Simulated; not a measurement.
A starting guess for ScAg₃:

```
CELL_PARAMETERS angstrom
      4.19870     0.00000     0.00000
      0.00000     4.19870     0.00000
      0.00000     0.00000     4.19870
ATOMIC_POSITIONS crystal
  Ag 0.00000 0.50000 0.50000
  Ag 0.50000 0.50000 0.00000
  Ag 0.50000 0.00000 0.50000
  Sc 0.00000 0.00000 0.00000
```

**Question.** What pressure does the unnamed program at the PBEsol level (PAW) find here?

**Answer.** -2.7 GPa.

**Question.** Cell and atoms are relaxed under the start's symmetry. What changes?

**Answer.** The volume shrinks by 2.9 % and the energy changes by -5 meV/atom; space group Pm-3m. Structure at the end of this first relaxation, on a coarse k-mesh:
```
CELL_PARAMETERS angstrom
      4.15830     0.00000     0.00000
      0.00000     4.15830     0.00000
      0.00000     0.00000     4.15830
ATOMIC_POSITIONS crystal
  Ag 0.00000 0.50000 0.50000
  Ag 0.50000 0.50000 0.00000
  Ag 0.50000 0.00000 0.50000
  Sc 0.00000 0.00000 0.00000
```

The start of the workflow was typed in or built on a structure type; neither database checked (COD, Materials Project) lists it. Its standing as an ambient phase is unchecked. The PBEsol relaxation kept the symmetry of its start; its stability against distortions is not shown here. No spin polarisation was allowed.

Potentials: the later of the program's two PAW sets.
